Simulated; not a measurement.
Cs2SnI6:
```cif
data_Cs8I24Sn4
_chemical_formula_sum 'I24 Cs8 Sn4'
_space_group_name_H-M_alt 'Fm-3m'
_space_group_IT_number 225
_space_group_name_Hall '-F 4 2 3'
_cell_length_a 11.83893
_cell_length_b 11.83893
_cell_length_c 11.83893
_cell_angle_alpha 90.000
_cell_angle_beta 90.000
_cell_angle_gamma 90.000
loop_
_atom_site_label
_atom_site_type_symbol
_atom_site_symmetry_multiplicity
_atom_site_Wyckoff_symbol
_atom_site_fract_x
_atom_site_fract_y
_atom_site_fract_z
_atom_site_occupancy
I1 I 24 e 0.00000 0.00000 0.24366 1
Cs1 Cs 8 c 0.25000 0.25000 0.25000 1
Sn1 Sn 4 a 0.00000 0.00000 0.00000 1
```
(The calculation used a cell of 9 atoms; values per cell refer to that cell.)

Relaxed with r²SCAN. Independent-particle spectrum: no excitons, no local fields, no scissors shift; 0.1 eV broadening; ε₁ of the summed bands alone.

Question: Tabulate the dielectric function from r²SCAN in a plane-wave PAW code.

Answer: 

| E (eV) | ε₁ xx | ε₂ xx |
|---|---|---|
| 0.0 | 4.74 | 0.00 |
| 0.3 | 4.79 | 0.00 |
| 0.6 | 4.94 | 0.00 |
| 0.9 | 5.56 | 0.23 |
| 1.2 | 5.16 | 1.18 |
| 1.5 | 4.78 | 1.33 |
| 1.8 | 4.19 | 1.68 |
| 2.1 | 3.79 | 1.04 |
| 2.4 | 3.71 | 0.52 |
| 2.7 | 4.26 | 0.27 |
| 3.0 | 4.50 | 0.24 |
| 3.3 | 5.00 | 0.08 |
| 3.6 | 5.96 | 0.09 |
| 3.9 | 7.25 | 1.24 |
| 4.2 | 6.80 | 3.79 |
| 4.5 | 4.66 | 4.79 |
| 4.8 | 3.14 | 2.96 |
| 5.1 | 6.12 | 2.20 |
| 5.4 | 5.05 | 4.06 |
| 5.7 | 4.27 | 4.65 |
| 6.0 | 4.08 | 4.07 |
| 6.3 | 4.50 | 4.59 |
| 6.6 | 4.17 | 7.09 |
| 6.9 | 0.32 | 6.45 |
| 7.2 | -0.04 | 4.13 |
| 7.5 | 1.17 | 3.85 |
| 7.8 | 0.35 | 3.62 |
| 8.1 | 0.44 | 3.24 |
| 8.4 | 1.11 | 2.85 |
| 8.7 | 1.31 | 3.10 |
| 9.0 | 1.24 | 4.46 |
| 9.3 | -0.03 | 4.05 |
| 9.6 | -0.80 | 3.42 |
| 9.9 | -0.60 | 2.48 |
| 10.2 | -0.52 | 2.44 |
| 10.5 | -0.61 | 1.98 |
| 10.8 | -0.36 | 1.81 |
| 11.1 | -0.46 | 1.67 |
| 11.4 | -0.13 | 1.16 |
| 11.7 | 0.14 | 1.26 |
| 12.0 | 0.31 | 1.25 |

With all bands, ε∞ without local fields is 4.82.

Symmetry was held in the r²SCAN relaxation; of distortions, only those at the zone centre were tested. Spin–orbit coupling is left out wherever it is not named.

Potentials: the later of the program's two PAW sets.
